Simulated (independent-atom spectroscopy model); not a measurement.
Simulated survey. Each area is atoms × Dirac-Hartree-Slater cross section × dipole angular factor (unpolarised light) × TPP-2M mean free path, with flat transmission and tabulated elemental binding energies, so there are no chemical shifts. The TPP-2M gap parameter is set to 0, which shortens the paths if the solid is an insulator. Listed are full shells bound by more than 14 eV, with kinetic energy above 150 eV and area above 1 % of the strongest (a doublet is listed only if both partners pass the cuts on binding and kinetic energy, and then whole if its stronger partner passes 1 %); Auger lines and the 2s levels of N, O and F are left out, and shallow levels are bands in real solids. Conditions: photon energy 1486.7 eV, 54.7° between source and analyser; density 7.13 g/cm³.

Q: Every element of the compound shows at least one peak. Which elements are present, and in what ratio?

```csv
binding energy (eV),relative intensity
18.1,13.3
20.7,9.4
35.5,3.6
37.6,1.9
63.2,1.8
83.3,10.9
106.4,4.2
136.9,100.0
141.7,78.4
147.0,4.3
227.9,20.8
231.1,14.3
394.0,20.2
411.6,10.2
412.2,87.1
434.3,58.3
506.3,7.5
532.0,44.4
643.5,35.8
761.9,10.6
891.8,8.7
```

In this model the signal per atom, relative to the largest, is 1.00 for the peak at 136.9, 0.417 for the peak at 227.9, 0.178 for the peak at 532.0.

A: MoPb₂O₅. Assignments: 18.1 Pb 5d5/2, 20.7 Pb 5d3/2, 35.5 Mo 4p3/2, 37.6 Mo 4p1/2, 63.2 Mo 4s, 83.3 Pb 5p3/2, 106.4 Pb 5p1/2, 136.9 Pb 4f7/2, 141.7 Pb 4f5/2, 147.0 Pb 5s, 227.9 Mo 3d5/2, 231.1 Mo 3d3/2, 394.0 Mo 3p3/2, 411.6 Mo 3p1/2, 412.2 Pb 4d5/2, 434.3 Pb 4d3/2, 506.3 Mo 3s, 532.0 O 1s, 643.5 Pb 4p3/2, 761.9 Pb 4p1/2, 891.8 Pb 4s. Intensity over signal per atom gives Pb 100.0/1.00 ≈ 100, Mo 20.8/0.417 ≈ 50, O 44.4/0.178 ≈ 250, in the ratio 2 : 1 : 5.
